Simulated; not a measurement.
Formation energies at 0 K from the unnamed program at the LDA level (PAW), against the elements in the same set-up, with no fitted corrections:

```tsv
phase	ΔH_f (eV/atom)
AlPt, CsCl type	-0.957
Al3Pt2, La2O3 or Ni2Al3 type	-1.026
Al2Pt, fluorite or antifluorite type	-0.912
```

### Question
Is AlPt3, Cu3Au type stable against these phases and the elements? Estimate its formation energy too.

### Answer
Its ΔH_f is -0.720 eV/atom. The lowest competing mixture is 0.50 AlPt + 0.50 Pt (fractions of atoms) at -0.478 eV/atom, so it lies 241 meV/atom below it and is stable within this set. The set is far from complete. Missing from the table are the FeSi type of AlPt, which is its low-temperature form, and the Pt-rich compounds Al3Pt5 and AlPt2. Further competing phases can only shrink the margin, so it is an upper bound and not the distance to the real hull.

Standing as an ambient phase not checked: AlPt3, Cu3Au type; Al3Pt2, La2O3 or Ni2Al3 type. All cells were relaxed under the symmetry of their starts (and spin orders); stability against distortions was not tested throughout. Rows with no word on spin ran without spin polarisation. Scalar-relativistic: spin–orbit coupling is off unless named, which matters more the heavier the elements.

Potentials: the later of the program's two PAW sets.

Formation energies count from the lowest solids of the elements computed at the same level, not from gases.
